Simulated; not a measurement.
Relaxed-ion elastic tensor of B (simple cubic, Pm-3m) in GPa (Voigt order), the unnamed program at the PBEsol level (PAW); density 2.71 g/cm³, 6.62 Å³ per atom.

```
476  124  124  0.0  0.0  0.0
124  476  124  0.0  0.0  0.0
124  124  476  0.0  0.0  0.0
0.0  0.0  0.0  5.5  0.0  0.0
0.0  0.0  0.0  0.0  5.5  0.0
0.0  0.0  0.0  0.0  0.0  5.5
```

Question: Is the crystal mechanically stable?

Answer: Yes: the smallest eigenvalue of C is 5.5 GPa.

Question: Work out the Voigt and Reuss bounds. Is their mean of use?

Answer: K_V = 242, K_R = 242; G_V = 73.6, G_R = 9.0 GPa. The bounds lie so far apart that a Hill average or a Debye temperature from it would say little.

A made-up cell: these elements were put on the sites of a structure type; neither database checked (COD, Materials Project) lists it. It is not the phase usual at ambient conditions (space group No. 166). The PBEsol relaxation kept the symmetry of its start; whether a distortion lowers the energy is not shown. As this level gives no gap, shear constants depend on the k-mesh and smearing (Fermi–Dirac, 0.1 eV here).

Potentials: the earlier of the program's two PAW sets. The files were generated under PBE; for other functionals the program regenerates the frozen cores, and for LDA and PBEsol the local potential too.
